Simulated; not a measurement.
Values for one crystal, relaxed and computed with r²SCAN (plane waves, PAW); other levels are named.

| Item | Value |
|---|---|
| Volume per atom | 10.20 Å³ |
| Band gap | 3.45 eV (indirect) |
| Pressure derivative B′ | 4.4 |
| Conduction-band minimum | at T |
| Smallest direct gap on the standard path | 3.49 eV |
| Valence-band maximum | at L |
| Bulk modulus (Birch–Murnaghan fit) | 107 GPa |

**Question.** Which compound is it?
(A) B2O3, P3_121 (B on 6c, O on 6c, O on 3a)
(B) KAsH2O4, Fdd2 (Pearson symbol oF64)
(C) MnCO3, R-3c (Mn on 6b, C on 6a, O on 18e)
(D) SiC, wurtzite

**Answer.** C, MnCO3, R-3c (Mn on 6b, C on 6a, O on 18e)

The workflow started from an entry of the Crystallography Open Database (COD). Whether it is the stable phase at ambient conditions was not checked. Symmetry was held in the r²SCAN relaxation, as lowered by the spin order; whether a distortion lowers the energy is not shown. The final state is antiferromagnetic, chosen from 5 collinear starts compared on coarse meshes (ties went to the first, and starts can fall back to one state), not a proven ground state. Other orbital occupations within this spin state were not tried. No Hubbard U is applied.

Potentials: the later of the program's two PAW sets.
